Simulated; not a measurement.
Input file for the unnamed code:

Unnamed-code input:
```yaml
crystal:
  lattice:
    - [0.0, 2.9495165522, 2.9495165522]
    - [2.9495165522, 0.0, 2.9495165522]
    - [2.9495165522, 2.9495165522, 0.0]
  atoms:
    - { symbol: Li, position: [0.5, 0.5, 0.5] }
    - { symbol: Li, position: [0.75, 0.75, 0.75] }
kpoints:
  mp_grid: { grid: [12, 12, 12] }
basis: { xc_grid: 2 }
hamiltonian:
  xc: pbe
  pseudopotentials: { kind: paw }
scf:
  occupations: { method: gaussian, width: 0.1 }
relax:
  f_tol: 0.01
  max_steps: 60
  cell: { stress_tol: 0.008 }
output: { eigenvalues: true }
```

Output (shortened):

```
Relaxation: its limit of steps is 60 (relax.max_steps)
Pseudopotentials: kind: paw
Pseudopotential: Li, paw, valence charge 3
Functional definition: PBE
Crystal: 2 atoms, lattice volume = 51.320 Å³
Basis set: ecut = 420 eV, 965 PW (Γ), exchange–correlation on 60×60×60 points (8 copies of the dense FFT grid, shifted against one another)
Bands: 7, of which v1, the nominal top of the filled ones, is band 3 counted from 1 (2 counted from 0)
Symmetry: 48 space group operations
Space group: Fd-3m (ITA 227), of the structure as read, at distance tolerance 3.7e-5 Å
k-points: 72 of 1728
Initial wavefunctions: pseudopotential atomic-orbital guess
Eigensolver: davidson
Functional: x = pbe(κ = 0.804, μ = 0.2195149727645171), c = pbe(β = 0.06672455060314922)
SCF iter   1: F=—  HF=-408.346977 eV  |F-HF|=—  |Δ(HF+E_count)|=         —  Δρ=1.43e-3  dr2=1.33e-3  ethr=1.77e-3  ⟨swp⟩=4.3  Hψ=3534  notcnv=0
all-band conjugate gradients solve this SCF's bands
preconditioner: auto → none
SCF iter   2: F=—  HF=-408.346999 eV  |F-HF|=—  |Δ(HF+E_count)|=   2.16e-5  Δρ=9.02e-4  dr2=6.82e-4  ethr=2.22e-5  ⟨swp⟩=1.0  Hψ=1080  notcnv=0
SCF iter   3: F=—  HF=-408.347069 eV  |F-HF|=—  |Δ(HF+E_count)|=   7.05e-5  Δρ=8.77e-5  dr2=6.29e-6  ethr=1.14e-5  ⟨swp⟩=1.9  Hψ=576  notcnv=0
SCF iter   4: F=—  HF=-408.347066 eV  |F-HF|=—  |Δ(HF+E_count)|=   3.48e-6  Δρ=4.38e-6  dr2=3.59e-9  ethr=1.05e-7  ⟨swp⟩=1.5  Hψ=575  notcnv=0
iter 5 did not close the SCF: its close was put off for the readings that it lacked (scf_convergence_deferred on its scf_iter line)
SCF iter   5: F=-408.347066 eV  HF=-408.347066 eV  |F-HF|=1.47e-10  |Δ(HF+E_count)|=   9.00e-9  Δρ=6.35e-7  dr2=6.42e-11  ethr=5.99e-11  ⟨swp⟩=2.0  Hψ=724  notcnv=0
SCF iter   6: F=-408.347066 eV  HF=-408.347066 eV  |F-HF|=2.27e-13  |Δ(HF+E_count)|=  1.60e-10  Δρ=1.06e-8  dr2=2.59e-14  ethr=1.07e-12  ⟨swp⟩=1.0  Hψ=1470  notcnv=0
SCF 1 converged in 6 iterations: F = -408.347066 eV  dr2 = 2.59e-14
relax step   1: F+E_penalty+E_count = -408.34706563 eV  Δ(F+E_penalty+E_count) = +0.000e0 eV  max|allowed force component| = 6.939e-18 eV/Å  Δτ_max = 0.0000 Å  P =  0.000 GPa  Ω = 51.320 Å³  (6 SCF iters, dr2 threshold 1.00e-7 eV, accepted)
Crystal: 2 atoms, lattice volume = 51.320 Å³
Initial density: handed on by an earlier stage of this run
Initial wavefunctions: pseudopotential atomic-orbital guess (no wavefunctions were taken with the density)
iter 1 solved again at ethr=7.31e-10 eV; its pass at ethr=3.10e-3 eV (dr2=4.39e-8 eV) is discarded
SCF iter   1: F=—  HF=-408.347066 eV  |F-HF|=—  |Δ(HF+E_count)|=         —  Δρ=3.38e-8  dr2=4.86e-13  ethr=7.31e-10  ⟨swp⟩=3.6  Hψ=5318  notcnv=0
preconditioner: auto → none
SCF iter   2: F=-408.347066 eV  HF=-408.347066 eV  |F-HF|=1.14e-13  |Δ(HF+E_count)|=   6.16e-7  Δρ=1.62e-8  dr2=2.15e-13  ethr=1.00e-12  ⟨swp⟩=5.9  Hψ=2404  notcnv=0
SCF 2 converged in 2 iterations: F = -408.347066 eV  dr2 = 2.15e-13
relax step   2: F+E_penalty+E_count = -408.34706563 eV  Δ(F+E_penalty+E_count) = -1.705e-13 eV  max|allowed force component| = 5.782e-18 eV/Å  Δτ_max = 0.0000 Å  P =  0.000 GPa  Ω = 51.320 Å³  stress off target by 1.84e-4 GPa  SCF on the basis re-selected at this cell (its energy is not comparable with the rows above)  (2 SCF iters)
basis re-selected at this cell: Δ(F+E_penalty+E_count) = -1.705e-13 eV, ΔP =  0.000 GPa vs the last step
the relaxation is at rest under the 48 symmetry operations that the run kept from its start: a minimum is not shown …
SCF converged after 2 iterations
Stability not checked (too_few_readings)
Free energy (F): -408.347066 eV
Harris-Foulkes:  -408.347066 eV  (|F-HF|=1.14e-13)
Internal energy: -408.342752 eV  (E = F + TS)
E sigma→0 (E₀):  -408.344909 eV
Entropy (-TS):   -0.004314 eV (-2.157 meV/atom)
Fermi energy:    0.505928 eV
--- Per-component energies (eV) ---
  E_band       = -190.739415
  E_kinetic    = 41.514926
  E_local      = -291.644104  (includes V_loc(G=0)·N_el)
  E_nonlocal   = -66.508222
  E_hartree    = 88.078242
  E_xc         = -19.435780
  E_vxc        = -25.000798  (∫ρ·V_xc dr)
  E_paw        = -42.004403  (= ΣΔE_a)
  E_vpaw       = -25.257722  (= ΣTr[D̂ρ^β])
  E_aug_tail   = 0.000024  (compensation charges beyond the density's cutoff)
  E_ewald      = -118.343435
  E_smearing   = -0.004314  (= −TS)
  E_closure    = 0.000000  (closes the sum)
  Σ components = -408.347066   (vs F -408.347066, Δ=0.00e0)
  [band-id]    e_kinetic+e_local+e_nonlocal+2·e_hartree+e_vxc+e_vpaw+e_augmentation_tail = -190.739411   (vs E_band -190.739415, Δ=4.29e-6)
--- Forces (eV/Å), atoms counted from 1 ---
  atom   1  Li     0.00000000     0.00000000     0.00000000
  atom   2  Li     0.00000000     0.00000000     0.00000000
  max |Σ_I F_I| component: 4.63e-18 eV/Å
--- Stress (GPa, compression-positive) ---
       -0.000184       0.000000       0.000000
        0.000000      -0.000184       0.000000
        0.000000       0.000000      -0.000184
  P = ⅓ Tr σ = -0.0002 GPa (-0.002 kbar)
  The stress holds the Pulay correction. Without it, at fixed plane waves, as pw.x and ABINIT print it: P = -0.0008 GPa
  The stress includes an estimate of the error left by incomplete SCF convergence (largest component  0.0000 GPa; it does not cover the PAW one-centre terms).
--- Band table (eV; the first three rows and the last of 72) ---
  k-point 0: bands = ["-47.2638", "-47.1877", "-2.8633", "6.0567", "6.0567", "6.0567", "7.1728"]
  k-point 1: bands = ["-47.2628", "-47.1886", "-2.7932", "5.2486", "5.8082", "5.8082", "7.4866"]
  k-point 2: bands = ["-47.2600", "-47.1914", "-2.5834", "4.0365", "5.4144", "5.4144", "7.9622"]
  k-point 71: bands = ["-47.2255", "-47.2255", "1.0985", "1.0985", "1.6077", "1.6077", "8.2332"]
  band table: 7 of 7 bands, residual norms ≤ 1.0e-3 eV
--- Relaxed structure (1 steps of the walk, 1 accepted, 1 SCFs on fresh bases) ---
  F+E_penalty+E_count = -408.34706563 eV   max|allowed force component| = 5.782e-18 eV/Å   (the final SCF, on the basis selected at the relaxed cell)
to start a new deck from the relaxed geometry:
  cell:  # Å, volume = 51.3195 Å³
    - [0.0, 2.9495165522, 2.9495165522]
    - [2.9495165522, 0.0, 2.9495165522]
    - [2.9495165522, 2.9495165522, 0.0]
  atoms:
    - { symbol: Li, position: [0.5, 0.5, 0.5] }
    - { symbol: Li, position: [0.75, 0.75, 0.75] }
```

Cost: around 4 core-seconds (rough) on shared cores.

The start of the workflow was typed in or built on a structure type; neither database checked (COD, Materials Project) lists it. It is not the phase usual at ambient conditions (space group No. 229). The PBE relaxation kept the symmetry of its start; its stability against distortions is not shown here.

Potentials: the later of the program's two PAW sets.

The unnamed code is a plane-wave DFT program.
